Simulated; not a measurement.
## YF4 and its competing phases

These are results of DFT PBE, scalar-relativistic, plane waves, PAW, not measurements. All cells share a 420 eV cutoff and Γ-centred k meshes spaced at most about 0.3 Å⁻¹ (about 0.25 or finer for metals, 2π included). No spin polarisation.

The zero of energy is the elements' standard structures at the same level (F₂ as a molecule); no fitted shifts are applied.

All energies are static (0 K, no zero-point motion). Weakly bound directions are ill-defined at this level, which has no dispersion term (YF4 F-43m). In YF4 F-43m an odd number of electrons in the primitive cell allows no gap without spin; a larger cell or a magnetic state could open one. A magnetic state wasn't ruled out in cells without spin, among them YF4 F-43m.

The competitors are the elements and 1 reference phase of this chemical system (from databases or known types: YF3), relaxed at the same level; other known phases may be missing.

The candidate was reached from: random cell.

```
Y F
1.0
     0.00000    4.57196    4.57196
     4.57196    0.00000    4.57196
     4.57196    4.57196    0.00000
Y F
1 4
Direct
  0.75000 0.75000 0.75000
  0.14050 0.61984 0.61984
  0.61984 0.14050 0.61984
  0.61984 0.61984 0.14050
  0.61984 0.61984 0.61984
```

The lowest competing mixture at this composition:

```
 phase    space group   source  share of atoms  ΔE_f (eV/atom)
F₂ gas              -  element          0.2000           0.000
   YF3  Pnma (No. 62)      COD          0.8000          -4.114
```

**Question.** What are the hull's energy here, the candidate's formation energy and its margin?

**Answer.** The hull lies at -3.291 eV/atom, the weighted sum of the last column. The candidate has -2.646 eV/atom, which is 0.65 eV/atom above it. The candidate matches no cell in the subsets of the Crystallography Open Database and the Materials Project at hand. Such a cell could exist only far from equilibrium.
